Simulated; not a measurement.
Property card for SmCl$_{2}$

SmCl$_{2}$:
```yaml
crystal:
  lattice:
    - [6.69575, 0.00000, 0.00000]
    - [0.00000, 6.69575, 0.00000]
    - [0.00000, 0.00000, 4.43474]
  atoms:
    - { symbol: Sm, position: [0.00000, 0.00000, 0.00000] }
    - { symbol: Sm, position: [0.50000, 0.50000, 0.50000] }
    - { symbol: Cl, position: [0.30458, 0.30458, 0.00000] }
    - { symbol: Cl, position: [0.69542, 0.69542, 0.00000] }
    - { symbol: Cl, position: [0.19542, 0.80458, 0.50000] }
    - { symbol: Cl, position: [0.80458, 0.19542, 0.50000] }
```

Space group P4_2/mnm (No. 136), rutile; conventional cell a = b = 6.696 Å, c = 4.435 Å, α = β = γ = 90.00°.

Method: plane-wave PAW r²SCAN. Structure relaxed to zero pressure with the same functional. Other levels are named where they apply.

### Cell and energy

- Volume per atom: 33.14 Å³
- Density: 3.70 g/cm³

### Electronic structure

* **Band gap**: 0.57 eV (direct)
* **Valence-band maximum**: at Γ
* **Conduction-band minimum**: at Γ

### Magnetism

Magnetic order: ferromagnetic (the run started spin-polarised and ended in this order)
Net moment: 2.00 μB per atom

The first step of the workflow began from a Materials Project structure, measured or hypothetical; the Crystallography Open Database copy checked does not list it. COD files the formula under space group No. 62, so this cell is another polymorph or a model. Whether it is the stable phase at ambient conditions was not checked. The r²SCAN relaxation kept the symmetry of its start; whether a distortion lowers the energy is not shown. Magnetic state: ferromagnetic, chosen from 2 collinear starts compared on coarse meshes (ties went to the first, and starts can fall back to one state), not a proven ground state. The 4f shell is in the valence, and the state reached may lie above the lowest one. Other orbital occupations within this spin state were not tried. No Hubbard U is applied. Spin–orbit coupling is left out, so the moments are spin only. In a real Sm²⁺ ion, spin and orbital angular momenta cancel in the ground level, which is non-magnetic; the ferromagnetic order and large moments here are not a prediction of measured magnetism.

Potentials: the later of the program's two PAW sets.
